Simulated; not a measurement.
Starting cell, Na₂Se (anti-fluorite):

```
Na2Se
1.0
    0.00000     3.32212     3.32212
    3.32212     0.00000     3.32212
    3.32212     3.32212     0.00000
Na Se
2 1
Direct
  0.25000   0.25000   0.25000
  0.75000   0.75000   0.75000
  0.00000   0.00000   0.00000
```

The atoms are displaced by Q × the pattern below (from a DFPT mode at Γ, largest move 1; Q in Å), at fixed cell. It is one choice among 3 degenerate patterns.

```
atom      x      y       z
----  -----  -----  ------
Na1   0.000  0.000   1.000
Na2   0.000  0.000  -1.000
```

Atoms not listed stay in place.

Level of theory: LDA (plane waves to 420 eV, PAW, scalar-relativistic). k mesh 9×9×9 (Γ-centred), Fermi-Dirac smearing 0.05 eV. The energy includes the smearing's −TS. Na2Se was relaxed with its symmetry unable to fall. The zero of ΔE is the undisplaced structure.

| Q (Å) | ΔE (meV/cell) |
|---|---|
| -0.180 | 94.7 |
| -0.150 | 65.3 |
| -0.120 | 41.6 |
| -0.090 | withheld |
| -0.060 | 10.3 |
| -0.030 | 2.6 |
| 0.000 | 0.0 |
| 0.030 | 2.6 |
| 0.060 | 10.3 |
| 0.090 | withheld |
| 0.120 | 41.6 |
| 0.150 | 65.3 |
| 0.180 | 94.7 |

Problem. Fit an even polynomial form (powers 2, 4) to the given rows and predict ΔE at Q = 0.090.

Solution. Least squares on the 11 given rows: ΔE = (2859)·Q² + (1965)·Q⁴, in meV/cell with Q in Å; root-mean-square residual 0.02 meV/cell. At 0.090 the fit gives 23.3 meV/cell; the calculation gives 23.3 meV/cell, the same to the digits shown. The quadratic term alone would give 23.2 meV/cell.

(For displaced atoms, the force is minus the slope of the energy, and its curvature is a force constant, which sets phonon frequencies.)
